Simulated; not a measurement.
Relaxed-ion elastic tensor of NbN (NiAs type, P6_3/mmc) in GPa (Voigt order), DFT-PBE with PAW potentials; density 8.27 g/cm³, 10.73 Å³ per atom.

|  | 1 | 2 | 3 | 4 | 5 | 6 |
|---|---|---|---|---|---|---|
| 1 | 581 | 204 | 162 | 0.0 | 0.0 | 0.0 |
| 2 | 204 | 581 | 162 | 0.0 | 0.0 | 0.0 |
| 3 | 162 | 162 | 621 | 0.0 | 0.0 | 0.0 |
| 4 | 0.0 | 0.0 | 0.0 | 191 | 0.0 | 0.0 |
| 5 | 0.0 | 0.0 | 0.0 | 0.0 | 191 | 0.0 |
| 6 | 0.0 | 0.0 | 0.0 | 0.0 | 0.0 | 188 |

**Question.** Is the crystal mechanically stable?

**Answer.** Yes: the smallest eigenvalue of C is 188 GPa.

**Question.** Work out the Voigt, Reuss and Hill averages.

**Answer.** K_V = 315, K_R = 315, K_H = 315; G_V = 198, G_R = 197, G_H = 197 GPa.

**Question.** Give Young's modulus, Poisson's ratio, Pugh's ratio and the universal anisotropy index.

**Answer.** E = 9KG/(3K + G) = 490 GPa; ν = 0.24; K/G = 1.60 (brittle by the Pugh limit of 1.75); A_U = 5G_V/G_R + K_V/K_R − 6 = 0.03.

**Question.** Estimate the sound speeds and the Debye temperature.

**Answer.** v_l = √((K + 4G/3)/ρ) = 8360 m/s, v_t = √(G/ρ) = 4880 m/s, mean 5420 m/s; Θ = (h/k)(3n/4πV)^(1/3) v_m = 731 K.

**Question.** How much does each axis shrink under pressure?

**Answer.** Linear compressibilities β_i = Σ_j S_ij (j = 1 to 3): x 1.1, y 1.1, z 1.1 per TPa.

The first step of the workflow began from a Materials Project structure, measured or hypothetical; the Crystallography Open Database files this formula in space group No. 194, but the cells were not matched. It is not the phase usual at ambient conditions (space group No. 225). Symmetry was held in the PBE relaxation; of distortions, only those at the zone centre were tested. The run is not spin-polarised. As this level gives no gap, shear constants depend on the k-mesh and smearing (Fermi–Dirac, 0.1 eV here).

Potentials: the later of the program's two PAW sets.
